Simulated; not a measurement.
NaTaO3 in space group Pnma (No. 62; Na on 4c, Ta on 4b, O on 8d, O on 4c) at seven volumes, PBEsol (plane waves, PAW), shape and atoms relaxed at each. One row is withheld.

```
V (Å³/atom)  P (GPa)  gap on the k-mesh (eV)
-----------  -------  ----------------------
10.692         14.31                    3.15
11.044          8.78                    3.01
11.397          4.05                    2.85
11.749          0.00                    2.70
12.102         -3.45                    2.53
12.454         -6.37                    2.38
12.807             ?                       ?
```

Fit the shown pressures and predict the withheld one.

P = (3/2)B₀(x^(7/2) − x^(5/2))[1 + (3/4)(B′ − 4)(x − 1)] with x = (V₀/V)^(2/3). Least squares on the six rows gives V₀ = 11.750 Å³/atom, B₀ = 124 GPa, B′ = 4.25. At V = 12.807, x = 0.9442 and P = -8.90 GPa. The run itself gave -8.87 GPa.

Do the same for the gap.

A parabola in y = ln(V/V₀) gives E_g = 2.70 + (-5.2)y + (-4)y² eV; at y = 0.0861 that is 2.21 eV. The run gave 2.23 eV.

The first step of the workflow began from a Materials Project structure, measured or hypothetical; the Crystallography Open Database files this formula in space group No. 62, but the cells were not matched. Its standing as an ambient phase is unchecked. The cell was relaxed with PBEsol under the symmetry of its start; phonons on a q-mesh show no instability. The run is not spin-polarised. Scalar-relativistic: spin–orbit coupling is off unless named, which matters more the heavier the elements.

Potentials: the later of the program's two PAW sets.
